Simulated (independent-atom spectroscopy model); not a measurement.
**Electron backscattering and penetration of In₆WO₁₂**

Material: In₆WO₁₂, density 7.511 g/cm³ (from a DFT-relaxed cell). Monte Carlo simulation with 6000 electron tracks, free-atom Dirac elastic cross sections and the Joy-Luo stopping power; no straggling, secondaries or channelling.

Beam tilt 60° from the normal.

```
beam (keV)  backscatter coefficient  mean exit energy / beam energy  depth holding 99 % of tracks (nm)  median deposition depth (nm)  radius holding 90 % of exits (nm)
        10                     0.55                            0.78                                370                            92                                220
        20                     0.54                            0.80                               1100                           290                                680
        25                     0.55                            0.80                               1600                           420                                960
```

Run: 1.3 s of CPU time on 1 thread of Intel(R) Xeon(R) Processor @ 2.60GHz (shared host), peak memory 0.87 GiB.
